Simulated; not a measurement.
Input file for the program:

Input:
```yaml
crystal:
  lattice:
    - [3.0531115548, 0.0, 0.0]
    - [-1.5265557774, 2.6178932347, 0.0]
    - [0.0, 0.0, 40.0]
  periodic: [true, true, false]
  atoms:
    - { symbol: N, position: [0.3333333333, 0.6666666667, 0.414553581] }
    - { symbol: Si, position: [0.6666666667, 0.3333333333, 0.4261949486] }
    - { symbol: N, position: [0.6666666667, 0.3333333333, 0.4696485599] }
    - { symbol: Hf, position: [0.0, 0.0, 0.5] }
    - { symbol: N, position: [0.3333333333, 0.6666666667, 0.5303514401] }
    - { symbol: Si, position: [0.3333333333, 0.6666666667, 0.5738050514] }
    - { symbol: N, position: [0.6666666667, 0.3333333333, 0.585446419] }
kpoints:
  mp_grid: { grid: [18, 18, 1] }
hamiltonian:
  xc: r2scan
  dispersion: d4
  pseudopotentials: { kind: paw }
scf:
  occupations: { method: gaussian, width: 0.005 }
relax:
  f_tol: 0.005
  max_steps: 150
output:
  eigenvalues: true
  stress: true
  write_potential: true
  volumetric_format: []
```

Output (shortened):

```
WARN output.stress: scf.convergence.dr2_threshold = 2.5e-8 eV (the default of a walk held to its f_tol) is looser than the 7e-10 eV advised for a printed …
Relaxation: its limit of steps is 150 (relax.max_steps)
Pseudopotentials: kind: paw
Pseudopotential: N, paw, valence charge 5
Pseudopotential: Si, paw, valence charge 4
Pseudopotential: Hf, paw, valence charge 26
Functional definition: r2SCAN
Crystal: 7 atoms, lattice volume = 319.709 Å³
Basis set: ecut = 500 eV, 8237 PW (Γ), exchange–correlation on 96×96×1200 points (64 copies of the dense FFT grid, shifted against one another)
Bands: 34, of which v1, the nominal top of the filled ones, is band 27 counted from 1 (26 counted from 0)
Symmetry: 4 space group operations
Space group: C2/m (ITA 12), of the structure as read, at distance tolerance 6.8e-5 Å
k-points: 91 of 324
PAW frozen core: N, regenerated for the run's functional
PAW frozen core: Si, regenerated for the run's functional
PAW frozen core: Hf, regenerated for the run's functional
Initial wavefunctions: pseudopotential atomic-orbital guess
Eigensolver: davidson
Functional: x = r2scan, c = r2scan; τ floored in thin density (d = 2e-4 eV/Å³)
all-band conjugate gradients solve this SCF's bands
SCF 1 converged in 8 iterations: F = -18559.847007 eV  dr2 = 8.22e-8
  Residual-converged pass: ⟨swp⟩=1.0  Hψ=3459  notcnv=0  max |occ|·‖R‖ = 7.1e-9 eV (tolerance 1.0e-8 eV)  dr2=8.22e-8  dr2_τ=9.66e-9  dr2_onsite=2.50e-9  max |Δocc| = 0.0e0
relax step   1: F+E_penalty+E_count = -18559.84700666 eV  Δ(F+E_penalty+E_count) = +0.000e0 eV  max|allowed force component| = 1.326e-1 eV/Å  Δτ_max = 0.0000 Å  (8 SCF iters, dr2 threshold 6.25e-7 eV, accepted)
density extrapolation: transplant  |δρ|_rms = 4.223e-2 e/Å³  SAD shift = 8.309e-3 e/Å³
Crystal: 7 atoms, lattice volume = 319.709 Å³
Initial density: handed on by an earlier stage of this run
Initial wavefunctions: those handed on with the density
SCF 2 converged in 6 iterations: F = -18559.848580 eV  dr2 = 2.91e-7
relax step   2: F+E_penalty+E_count = -18559.84858029 eV  Δ(F+E_penalty+E_count) = -1.574e-3 eV  max|allowed force component| = 4.588e-2 eV/Å  Δτ_max = 0.0214 Å  (6 SCF iters, dr2 threshold 1.10e-6 eV, accepted)
density extrapolation: transplant  |δρ|_rms = 4.231e-2 e/Å³  SAD shift = 1.557e-3 e/Å³
Crystal: 7 atoms, lattice volume = 319.709 Å³
SCF 3 converged in 5 iterations: F = -18559.848851 eV  dr2 = 9.86e-8
relax step   3: F+E_penalty+E_count = -18559.84885138 eV  Δ(F+E_penalty+E_count) = -2.711e-4 eV  max|allowed force component| = 2.560e-2 eV/Å  Δτ_max = 0.0038 Å  (5 SCF iters, dr2 threshold 1.32e-7 eV, accepted)
density extrapolation: transplant  |δρ|_rms = 4.229e-2 e/Å³  SAD shift = 2.248e-4 e/Å³
Crystal: 7 atoms, lattice volume = 319.709 Å³
SCF 4 converged in 4 iterations: F = -18559.848890 eV  dr2 = 3.46e-8
relax step   4: F+E_penalty+E_count = -18559.84889030 eV  Δ(F+E_penalty+E_count) = -3.892e-5 eV  max|allowed force component| = 2.263e-3 eV/Å  Δτ_max = 0.0009 Å  (4 SCF iters, dr2 threshold 7.85e-8 eV, accepted)
Crystal: 7 atoms, lattice volume = 319.709 Å³
SCF 5 converged in 2 iterations: F = -18559.848890 eV  dr2 = 1.01e-8
relax step   5: F+E_penalty+E_count = -18559.84889031 eV  Δ(F+E_penalty+E_count) = -8.422e-9 eV  max|allowed force component| = 2.111e-3 eV/Å  Δτ_max = 0.0000 Å  (2 SCF iters, accepted)
Crystal: 7 atoms, lattice volume = 319.709 Å³
SCF 6 converged in 2 iterations: F = -18559.848890 eV  dr2 = 3.24e-9
WARN: The output density's exchange-correlation potential varies sharply where the density is thin …
SCF converged after 2 iterations
Stability not checked: this state was not tested for a lower state beside it, because too few of the mixer's solves of this state at the end of the SCF gave a …
Free energy (F): -18559.848890 eV
Harris-Foulkes:  -18559.848890 eV  (|F-HF|=2.64e-9)
Internal energy: -18559.848890 eV  (E = F + TS)
E sigma→0 (E₀):  -18559.848890 eV
Fermi energy:    -5.752135 eV
--- Per-component energies (eV) ---
  E_band       = -1022.846812
  E_kinetic    = 1049.630746
  E_local      = -262894.856917  (includes V_loc(G=0)·N_el)
  E_nonlocal   = -1022.001966
  E_hartree    = 130607.487510
  E_xc         = -631.352686
  E_vxc        = -741.162142  (∫ρ·V_xc dr)
  E_paw        = -8509.756063  (= ΣΔE_a)
  E_vpaw       = 1331.506603  (= ΣTr[D̂ρ^β])
  E_aug_tail   = 0.000089  (compensation charges beyond the density's cutoff)
  E_vtau       = 39.060048  (kinetic-family band-sum trace: ∫τ·v_τ [+ j·A + Jᵃ·Aᵃ] dr)
  E_ewald      = 122841.537599
  E_disp       = -0.587600  (pairwise vdW)
  E_core_change = 0.050398  (= ΣΔE_core)
  E_smearing   =  0.000000  (= −TS)
  E_closure    =  0.000000  (closes the sum)
  Σ components = -18559.848890   (vs F -18559.848890, Δ=0.00e0)
--- Forces (eV/Å), atoms counted from 1 ---
  atom   1  N      0.00000000    -0.00003025     0.00017828
  atom   2  Si     0.00000000     0.00005925     0.00126496
  atom   3  N      0.00000000     0.00022264    -0.00219525
  atom   4  Hf     0.00000000     0.00000000     0.00000000
  atom   5  N      0.00000000    -0.00022264     0.00219525
  atom   6  Si     0.00000000    -0.00005925    -0.00126496
  atom   7  N      0.00000000     0.00003025    -0.00017828
  max |Σ_I F_I| component: 0.0 eV/Å
--- 2D stress c σ (N/m, compression-positive) ---
       -4.711116       0.000000       0.000000
        0.000000      -1.235195       0.000000
        0.000000       0.000000       0.000000
  P = ½ c Tr σ = -2.9732 N/m
  The stress holds the Pulay correction. Without it, at fixed plane waves: P = -3.0148 N/m
  The stress includes an estimate of the error left by incomplete SCF convergence (largest component -0.0002 N/m …
--- Band table (eV; the first three rows and the last of 91) ---
  k-point 0: bands = ["-68.7886", "-37.0813", "-36.5062", "-36.4986", "-24.5030", "-24.3209", "-22.0940", "-20.6760", "-17.1383", "-17.0900", "-17.0872", "-17.0620", "-17.0042", "-17.0024", "-16.9823", "-13.8582", "-11.2409", "-9.8348", "-9.7390", "-9.4970", …
  k-point 1: bands = ["-68.7860", "-37.0725", "-36.5386", "-36.5143", "-24.4533", "-24.2778", "-22.0420", "-20.6888", "-17.1348", "-17.0879", "-17.0862", "-17.0607", "-17.0070", "-17.0028", "-16.9861", "-13.7956", "-11.3643", "-9.8490", "-9.8303", "-9.6902", …
  k-point 2: bands = ["-68.7786", "-37.0471", "-36.6520", "-36.5375", "-24.3071", "-24.1503", "-21.8948", "-20.7260", "-17.1251", "-17.0831", "-17.0820", "-17.0570", "-17.0145", "-17.0048", "-16.9959", "-13.6214", "-11.6505", "-10.3544", "-10.2883", …
  k-point 90: bands = ["-68.7065", "-37.4557", "-37.0005", "-36.7841", "-22.3325", "-22.2853", "-21.1538", "-20.8654", "-17.0940", "-17.0636", "-17.0511", "-17.0335", "-17.0176", "-17.0045", "-16.9890", "-14.5155", "-14.3836", "-12.5711", "-12.3487", …
  ° read free of the cell's end (the report's vacuum.weakly_bound_levels)
  band table: 34 of 34 bands, residual norms ≤ 1.0e-3 eV
--- Relaxed structure (5 steps of the walk, 5 accepted, 0 SCFs on fresh bases) ---
  F+E_penalty+E_count = -18559.84889031 eV   max|allowed force component| = 2.111e-3 eV/Å
  cell:  # Å, volume = 319.7088 Å³
    - [3.0531115548, 0.0, 0.0]
    - [-1.5265557774, 2.6178932347, 0.0]
    - [0.0, 0.0, 40.0]
  atoms:
    - { symbol: N, position: [0.3300569021592684, 0.660113804318537, 0.4147708245158493] }
    - { symbol: Si, position: [0.6639521477661295, 0.3279042955322592, 0.4263167867519328] }
    - { symbol: N, position: [0.6657428094963819, 0.3314856189927638, 0.4697921523023015] }
    - { symbol: Hf, position: [0.0, 0.0, 0.49999999999999994] }
    - { symbol: N, position: [0.33425719050361796, 0.668514381007236, 0.5302078476976985] }
    - { symbol: Si, position: [0.33604785223387035, 0.6720957044677408, 0.5736832132480671] }
    - { symbol: N, position: [0.6699430978407315, 0.3398861956814631, 0.5852291754841508] }
```

Cost: very roughly 10 core-minutes on shared cores.

This run is a variant of the relaxed cell: strain +1 % along x, +0 % along y, atoms relaxed.

The layer was typed in or built on a layer type; whether it exists free-standing was not checked. The strained cell keeps its size and symmetry.

Potentials: the later of the program's two PAW sets.

The program is a plane-wave DFT code.
